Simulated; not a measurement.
TiRu:
```xyz
2
Lattice="3.0812 0.0000 0.0000 0.0000 3.0812 0.0000 0.0000 0.0000 3.0812" Properties=species:S:1:pos:R:3 pbc="T T T"
Ti     1.5406     1.5406     1.5406
Ru     0.0000     0.0000     0.0000
```

Relaxed with PBE. Special points in fractions of this cell's reciprocal vectors: Γ (0.000, 0.000, 0.000); X (0.000, 0.500, 0.000); M (0.500, 0.500, 0.000); R (0.500, 0.500, 0.500).

Problem. List the band energies nearest the Fermi level at these points for the unnamed program at the PBE level (PAW).

Solution. In eV from the Fermi level; about four levels below and three above (degenerate sets whole), none deeper than 8.9 eV; points with the same levels are listed once.

| k | below | above |
|---|---|---|
| Γ | -4.93 -4.93 -1.55 -1.55 -1.55 | 1.41 1.41 3.09 3.09 3.09 |
| X | -1.80 -1.80 -0.96 -0.63 | 0.56 0.56 1.74 |
| M | -5.01 -4.77 -3.11 -3.11 | 0.39 0.83 1.18 1.18 |
| R | -3.49 -3.49 -3.49 -1.49 -1.49 -1.49 | 0.47 0.47 2.78 2.78 |

Space group Pm-3m (CsCl type). The workflow started from an entry of the Crystallography Open Database (COD). Its standing as an ambient phase is unchecked. The cell was relaxed with PBE under the symmetry of its start; whether a distortion lowers the energy is not shown. The run is not spin-polarised. Spin–orbit coupling is left out wherever it is not named.

Potentials: the later of the program's two PAW sets.
